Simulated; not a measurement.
Question: HfSiO$_{4}$ in space group I4_1/amd (No. 141; Hf on 4a, Si on 4b, O on 16h) is relaxed with the unnamed program at the LDA level (PAW). What lattice parameters of the conventional cell result?

Answer: a = 6.523 Å, c = 5.922 Å.

Question: Give the free coordinates with the occupied sites.

Answer: In one choice of origin and axes:

```csv
atom,site,symmetry,x,y,z
Hf,4a,-4m2,0.0000,0.0000,0.0000
Si,4b,-4m2,0.0000,0.0000,0.5000
O,16h,.m.,0.3150,0.0000,0.0681
```

Question: Is it a metal or does it have a gap at this level?

Answer: A gap of 5.41 eV, indirect.

The cell was relaxed with LDA under the symmetry of its start. No spin polarisation was allowed. Spin–orbit coupling is left out wherever it is not named.

Potentials: the later of the program's two PAW sets.
